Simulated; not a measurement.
**SrMg$_{2}$Sb$_{2}$ in the program, vacancy hop by nudged elastic band**

The command:

```bash
dft run input.yaml --threads 4 --pin off --max-ram 8192MiB --backend cpu --events-out ev --progress --plain --runs-dir out
```

The input file (plane waves):

```yaml
crystal:
  lattice:
    - [9.32235538, 8.0e-07, 0.0]
    - [-4.661178, 8.0733964, 0.0]
    - [0.0, 0.0, 7.765323]
  atoms:
    - { symbol: Mg, position: [0.16311441, 0.33066553, 0.63066961] }
    - { symbol: Mg, position: [0.33367935, 0.1685492, 0.36894021] }
    - { symbol: Sb, position: [0.16964827, 0.33479114, 0.25708626] }
    - { symbol: Sb, position: [0.33276426, 0.16763855, 0.74630867] }
    - { symbol: Sr, position: [0.00139998, 0.00276012, 0.00190244] }
    - { symbol: Mg, position: [0.16723297, 0.83615961, 0.62901195] }
    - { symbol: Mg, position: [0.33468451, 0.66881476, 0.37374119] }
    - { symbol: Sb, position: [0.16735859, 0.83321303, 0.25977759] }
    - { symbol: Sb, position: [0.33366595, 0.66529682, 0.74621062] }
    - { symbol: Sr, position: [0.00049538, 0.50003839, -0.00115008] }
    - { symbol: Mg, position: [0.66649573, 0.33317274, 0.62644523] }
    - { symbol: Mg, position: [0.83250162, 0.16436522, 0.37391517] }
    - { symbol: Sb, position: [0.66284718, 0.33042785, 0.25719548] }
    - { symbol: Sb, position: [0.83254225, 0.17034817, 0.74227486] }
    - { symbol: Sr, position: [0.49930278, -0.00155233, -0.00071397] }
    - { symbol: Mg, position: [0.66398993, 0.83117335, 0.62873383] }
    - { symbol: Sb, position: [0.65945259, 0.83584057, 0.25413217] }
    - { symbol: Sb, position: [0.83547385, 0.66914484, 0.74210714] }
    - { symbol: Sr, position: [0.49694274, 0.49295216, -0.00571702] }
kpoints:
  mp_grid: { grid: [2, 2, 2] }
magnetization:
  spin_polarized: false
scf:
  occupations: { method: fermi_dirac, width: 0.1 }
hamiltonian:
  pseudopotentials: { kind: paw }
  xc: pbe
basis:
  ecutwfc: 420
neb:
  images: 3
  relax_end_points: true
  climbing: true
  f_tol: 0.1
  max_iterations: 40
  order_check: false
  final_atoms:
    - { symbol: Mg, position: [0.16311441, 0.33066553, 0.63066961] }
    - { symbol: Mg, position: [0.33367935, 0.1685492, 0.36894021] }
    - { symbol: Sb, position: [0.16964827, 0.33479114, 0.25708626] }
    - { symbol: Sb, position: [0.33276426, 0.16763855, 0.74630867] }
    - { symbol: Sr, position: [0.00139998, 0.00276012, 0.00190244] }
    - { symbol: Mg, position: [-0.17029197, 0.66515415, 0.37132468] }
    - { symbol: Mg, position: [0.33468451, 0.66881476, 0.37374119] }
    - { symbol: Sb, position: [0.16735859, 0.83321303, 0.25977759] }
    - { symbol: Sb, position: [0.33366595, 0.66529682, 0.74621062] }
    - { symbol: Sr, position: [0.00049538, 0.50003839, -0.00115008] }
    - { symbol: Mg, position: [0.66649573, 0.33317274, 0.62644523] }
    - { symbol: Mg, position: [0.83250162, 0.16436522, 0.37391517] }
    - { symbol: Sb, position: [0.66284718, 0.33042785, 0.25719548] }
    - { symbol: Sb, position: [0.83254225, 0.17034817, 0.74227486] }
    - { symbol: Sr, position: [0.49930278, -0.00155233, -0.00071397] }
    - { symbol: Mg, position: [0.66398993, 0.83117335, 0.62873383] }
    - { symbol: Sb, position: [0.65945259, 0.83584057, 0.25413217] }
    - { symbol: Sb, position: [0.83547385, 0.66914484, 0.74210714] }
    - { symbol: Sr, position: [0.49694274, 0.49295216, -0.00571702] }
```

Origin of the cell: a database entry, scaled a little.

The cell is 2×2×1 cells of SrMg2Sb2 with one Mg taken out; atom 6 (Mg) hops into the empty site, 3.38 Å away before the end points are relaxed. All atoms were shaken by about 0.02 Å first.

Output (shortened):

```
Warning: neb: disabling space-group detection — the band's intermediate images generally break the endpoint symmetry, so no spatial operation reduces the k-mesh or symmetrises the density, ex […]
Pseudopotentials: kind: paw
Pseudopotential: Mg, paw, valence charge 10, recommended cutoff 420 eV (normal), Mg.paw
Pseudopotential: Sb, paw, valence charge 15, recommended cutoff 420 eV (normal), Sb.paw
Pseudopotential: Sr, paw, valence charge 10, recommended cutoff 420 eV (normal), Sr.paw
Functional definition: PBE
  exchange = pbe_x(kappa = kappa, mu = beta*pi^2/3)
  correlation = pbe_c(beta = beta)
parallel-image band execution: 3 concurrent image workers
NEB image 0
Crystal: 19 atoms, lattice volume = 584.442 Å³
Basis set: ecut = 420 eV, 11437 PW (Γ), exchange–correlation on 128×128×108 points (8 copies of the dense FFT grid, shifted against one another)
[… 9 lines left out …]
Initial density: superposition of atomic densities (neutral atoms: chi_scale 0, normalization atom), corrected by the library's trained network
Functional: x = pbe(κ = 0.804, μ = 0.219515), c = pbe(β = 0.066725)
SCF iter   1: F=—  HF=-79531.931604 eV  Δρ=1.96e-3  dr2=1.32e-1  defer=18
SCF iter   2: F=—  HF=-79531.918501 eV  Δρ=1.30e-3  dr2=5.89e-2  defer=60
SCF iter   3: F=—  HF=-79531.908436 eV  Δρ=6.66e-4  dr2=1.12e-2  defer=60
[… 3 lines left out …]
SCF iter   7: F=—  HF=-79531.906563 eV  Δρ=1.30e-5  dr2=3.04e-6  defer=41
SCF iter   8: F=—  HF=-79531.906562 eV  Δρ=4.16e-6  dr2=1.86e-7  defer=41
SCF iter   9: F=-79531.906563 eV  HF=-79531.906563 eV  Δρ=1.47e-6  dr2=1.87e-8
NEB iter   1: max|band force component| = 3.029e0 eV/Å  barrier→ = 1.7162 eV  barrier← = 1.7155 eV  Δτ_max = 0.2000 Å  (48 SCF iters)
NEB iter   2: max|band force component| = 7.514e-1 eV/Å  barrier→ = 0.8278 eV  barrier← = 0.8271 eV  Δτ_max = 0.0791 Å  (24 SCF iters)
NEB iter   3: max|band force component| = 2.652e-1 eV/Å  barrier→ = 0.7171 eV  barrier← = 0.7164 eV  CI = image 2  Δτ_max = 0.0388 Å  (24 SCF iters)
NEB iter   4: max|band force component| = 2.853e-2 eV/Å  barrier→ = 0.7017 eV  barrier← = 0.7010 eV  CI = image 2  Δτ_max = 0.0000 Å  (21 SCF iters)
--- NEB band (5 images, 4 band iterations, 117 SCF iterations, 44 more in tests of the images' electronic states and relaxations of end points) ---
  forward barrier  = 0.701667 eV
  backward barrier = 0.701002 eV
  lagrangian_above_aufbau_ev (what the smearing adds, to first order; not taken off the barriers): saddle image -0.138838 eV, end points -0.147595 and -0.149121 eV
  climbing image's point = of an order that was not read
  energies are F+E_penalty+E_count in eV, relative to image 0
  image     s (Å)  Δ vs image 0  max|band force component| (eV/Å)
      0    0.0000      0.000000                                 —
      1    0.8416      0.310660                          8.532e-3
  *   2    1.6831      0.701667                          2.853e-2
      3    2.5303      0.305647                          9.746e-3
      4    3.3778      0.000665                                 —
```

The converged band:

```
image  path over all atoms (Å)  ΔF (eV)   Mg x     y  z (Å)
    0                     0.00    0.000  -2.42  6.68   4.83
    1                     0.84    0.311  -2.92  6.39   4.40
    2                     1.68    0.702  -3.50  6.05   3.88
    3                     2.53    0.306  -4.09  5.71   3.37
    4                     3.38    0.001  -4.60  5.42   2.93
```

Highest image (2), forces in eV/Å:

```xyz
19
Lattice="9.322 0.000 0.000 -4.661 8.073 0.000 0.000 0.000 7.765" Properties=species:S:1:pos:R:3:forces:R:3 pbc="T T T" image=2
Mg    0.043    2.719    4.892   -0.006   -0.003   -0.006
Mg    2.396    1.306    2.889   -0.005   -0.007   -0.004
Sb   -0.014    2.686    2.024   -0.002   -0.001    0.004
Sb    2.316    1.191    5.738    0.000   -0.002    0.002
Sr   -0.019    0.020    0.001   -0.005    0.011    0.000
Mg   -3.504    6.054    3.883   -0.001    0.000   -0.001
Mg   -0.004    5.463    2.889   -0.009   -0.001   -0.004
Sb   -2.207    6.802    1.696    0.027    0.015   -0.028
Sb   -0.144    5.452    5.738   -0.002    0.001    0.002
Sr   -2.326    4.015    0.001    0.007   -0.010    0.000
Mg    4.582    2.729    4.878    0.005    0.007    0.004
Mg    6.935    1.316    2.875    0.006    0.004    0.007
Sb    4.662    2.845    2.029   -0.001    0.002   -0.002
Sb    6.992    1.349    5.743    0.002    0.001   -0.004
Sr    4.762    0.061   -0.029    0.007    0.004   -0.003
Mg    2.321    6.645    4.878    0.008    0.001    0.005
Sb    2.461    6.657    2.029    0.001   -0.002   -0.002
Sb    4.523    5.306    6.072   -0.024   -0.014    0.027
Sr    2.216    3.974    0.031   -0.009   -0.005    0.005
```

Barrier of this path: 0.70 eV forwards, 0.70 eV backwards, after 4 band iterations.

Caveats: no spin-orbit coupling, though heavy elements are present; the k mesh is coarse if the cell is a metal; a small cell with a neutral vacancy and no spin, whose shape can make like sites unlike; the cell is held at a rescaled volume, and strain moves barriers; the hop was drawn among near neighbours and need not be the easiest path; few images and a loose tolerance, and neither the top nor the ends were tested for their order.

The run took 3.6 min on 4 threads of Intel(R) Xeon(R) Platinum 8175M CPU @ 2.50GHz (Skylake/Cascade Lake), with other jobs on the host, peak memory 3.2 GiB, from the program's own first density.
